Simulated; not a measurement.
zincblende-structured AcTe: a workflow

Level of theory: DFT, r²SCAN, scalar-relativistic, no spin polarisation; plane waves to 600 eV with PAW datasets, Γ-centred 8×8×8 mesh, 0.05 eV Gaussian smearing. The datasets are the program's generated set soft_2.

The start was a prototype's sites filled with these elements, not a measured cell.

The first cell:

```yaml
crystal:
  lattice:
    - [0.00000, 3.74133, 3.74133]
    - [3.74133, 0.00000, 3.74133]
    - [3.74133, 3.74133, 0.00000]
  atoms:
    - { symbol: Ac, position: [0.00000, 0.00000, 0.00000] }
    - { symbol: Te, position: [0.25000, 0.25000, 0.25000] }
```

The runs in order:

```tsv
run	level	k-mesh	kind	V (Å³/atom)	P (GPa)	E − E(final) (meV/atom)	gap on the mesh (eV)
1	PBE	6×6×6	fixed cell	52.37	0.0	–	metal
2	r²SCAN	8×8×8	fixed cell	52.37	-0.1	0.1	metal
3	r²SCAN	8×8×8	fixed cell	52.16	0.0	0.0	metal
```

The cell is relaxed to zero pressure at this level.

The final structure (symmetry read at 0.01 Å). Symmetry: F-43m, No. 216, cubic system. The conventional cell has a = 7.473 Å, b = 7.473 Å, c = 7.473 Å, α = 90.00°, β = 90.00°, γ = 90.00°. Ac (site symmetry -43m) has 4 Te at 3.24 Å as nearest neighbours. Te (site symmetry -43m) is surrounded by 4 Ac at 3.24 Å. (Shells end 15 % past the nearest neighbour.)

- At the final geometry the gap, band path included, is zero (metallic).
- The equation of state gives B0 = 34 GPa and B0′ = 4.1.
- Against the elements' standard states, run alike and uncorrected, the formation energy is -1.22 eV/atom.
- The runs in the table took roughly 1.1 core-minutes.

**Reading the result.**

With 37 valence electrons in the calculation's cell and no magnetic order, the bands, two electrons each, can't all be full or empty: band theory demands a metal. A formal count (Ac³⁺, Te²⁻) leaves 1 electron a formula unit beyond the anions' closed shells. It goes into the bands above the anion p states, which fits the metal found.

For elements this heavy, spin–orbit coupling would shift levels and gaps; it isn't included here. Spin polarisation wasn't tried.
